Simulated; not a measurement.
ZrS$_{2}$ (CdI2 type), relaxed and computed with several functionals (plane waves, PAW).

```csv
functional,a (Å),c (Å),V (Å³/atom),gap (eV),ΔH_f (eV/atom)
r²SCAN,3.691,6.099,23.99,1.37,-1.80
PBE,3.685,6.769,26.54,1.14,-1.57
PBE+D3(BJ),3.635,5.720,21.82,0.66,-1.59
```

Relaxed far from the usual cell of the phase: ZrS2, CdI2 type with PBE. Weakly bound layers, chains or molecules computed without a dispersion correction, so cells and soft constants are ill determined: ZrS2, CdI2 type with r²SCAN; ZrS2, CdI2 type with PBE. All cells were relaxed under the symmetry of their starts (and spin orders); stability against distortions was not tested throughout. Rows with no word on spin ran without spin polarisation. Spin–orbit coupling is left out wherever it is not named.

Potentials: the later of the program's two PAW sets.

The program is a plane-wave DFT code.

Formation energies count from the lowest solids of the elements computed at the same level, not from gases.
